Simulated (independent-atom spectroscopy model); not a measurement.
Microprobe k-ratios of Lu₇Te₂Pd₂

Material: Lu₇Te₂Pd₂, density 10.086 g/cm³ (from a cell in the Crystallography Open Database). Simulated microprobe data: single-scattering Monte Carlo (8000 tracks, Dirac elastic cross sections, Joy-Luo stopping), k-ratios against notional pure-element standards, absorption on the way out, no fluorescence or Coster-Kronig feeding. H to Be give no line.

Input settings:

```yaml
task: "epma"
elements: ["Lu", "Te", "Pd"]
counts: [7, 2, 2]
density: 10.086   # g/cm^3
beam_energy: 20.0   # keV
take_off_angle: 40   # deg
```

Beam 20 keV at normal incidence, take-off angle 40°.

```tsv
line	mass share (%)	k-ratio	k / mass fraction	escaping fraction	mean depth (nm)
Lu Lα	72.4	0.701	0.97	0.94	220
Te Lα	15.1	0.123	0.82	0.70	260
Pd Lα	12.6	0.0927	0.74	0.56	280
```

Run: 0.85 s of CPU time on 1 thread of Intel(R) Xeon(R) Processor @ 2.60GHz (shared host), peak memory 0.87 GiB. The time includes the standards where they had not yet been cached.
